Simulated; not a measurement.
# Two-dimensional RuF₃, first-principles data

RuF₃:
```
CELL_PARAMETERS angstrom
      5.19768     0.00000     0.00000
     -2.59884     4.50132     0.00000
      0.00000     0.00000    31.00000
ATOMIC_POSITIONS crystal
  Ru 0.33333 0.66667 0.50000
  Ru 0.66667 0.33333 0.50000
  F  0.34622 0.00000 0.46546
  F  0.65378 0.00000 0.53454
  F  0.65378 0.65378 0.46546
  F  0.00000 0.65378 0.53454
  F  0.34622 0.34622 0.53454
  F  0.00000 0.34622 0.46546
```
The run is spin-polarised; directions of the spins, atom by atom: ↑ ↑ 0 0 0 0 0 0.
Free-standing layer in the xy plane with vacuum along z and no interaction between images.

Method: DFT-r²SCAN+D4 with PAW potentials. Lattice and atoms are relaxed at this level; other levels are named.

Structure:

```
Property                                     Value
-------------------------------------  -----------
In-plane lattice                       a = 5.198 Å
Distance between the outermost nuclei       2.14 Å
```

Electronic structure:

```
Item                                                                  Value
-------------------------------------------  ------------------------------
Band gap                                                   0.43 eV (direct)
Valence-band maximum                                                   at Γ
Conduction-band minimum                                                at Γ
Ionisation potential (Kohn–Sham)                                    6.70 eV
Electron affinity (Kohn–Sham)                                       6.28 eV
Electron effective mass, in the valley at Γ                          2.5 mₑ
Hole effective mass, in the valley at Γ      band 1: 6.7 mₑ; band 2: 2.1 mₑ
```

Magnetism:

```
Item                       Value
--------------  ----------------
Magnetic order     ferromagnetic
Net moment      0.25 μB per atom
```

Space group P-31m (BiI3-type). The layer was typed in or built on a layer type; whether it exists free-standing was not checked. The cell was relaxed with r²SCAN+D4 under the symmetry of its start; its stability against distortions is not shown here. The final state is ferromagnetic, chosen from 3 collinear starts compared on coarse meshes (ties went to the first, and starts can fall back to one state), not a proven ground state. Other orbital occupations within this spin state were not tried. No Hubbard U is applied. Spin–orbit coupling is left out wherever it is not named.

Potentials: the later of the program's two PAW sets.
